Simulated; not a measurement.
Consider the following.

Interlayer sliding in a free bilayer taken from bulk CdI2 (CdI2 type): the upper half of the atoms below is shifted in the plane.

```xyz
6
Lattice="4.2423 0.0000 0.0000 2.1211 3.6739 0.0000 0.0000 0.0000 25.2856" Properties=species:S:1:pos:R:3 pbc="T T T"
I      4.2423     2.4493     7.4764
Cd     0.0000     0.0000     9.2162
I      2.1211     1.2246    10.9496
I      4.2423     2.4493    14.3360
Cd     0.0000     0.0000    16.0694
I      2.1211     1.2246    17.8092
```

In-plane vectors a = (4.242, 0.000) Å, b = (2.121, 3.674) Å, area 15.59 Å². The shift is s times the vector a (length 4.242 Å), so s = 1 restores the start. Atoms relax along the normal only. γ = [E(shift) − E(0)] / area.

These are PBE-D3(BJ) (plane waves to 420 eV, PAW, scalar-relativistic) values and carry that method's errors. k mesh 9×9×1 (Γ-centred), Fermi-Dirac smearing 0.05 eV. Energies are extrapolated to zero smearing. CdI2 was relaxed with its symmetry unable to fall. Spin-orbit coupling is left out, though I is heavy. The PAW data are the program's earlier set. γ is measured from zero shift.

The scan covers s from 0.000 to 0.917 in 12 points.

**Question.** Does γ have a local minimum between the ends of the line, and at which s?

**Answer.** No computed point is one.

**Question.** At which s is γ highest?

**Answer.** s = 0.500.

**Question.** What is the highest γ among twelve even steps of s?

**Answer.** 53.5 mJ/m².

**Question.** By how much does the gap between the layers widen from the lowest to the highest stacking on this line?

**Answer.** 0.4 Å.

**Question.** Which atoms are eclipsed at s = 0.500?

**Answer.** No atom directly above another.

(The slope of γ gives the shear force per area between the displaced halves; near zero shift its curvature is an elastic stiffness.)
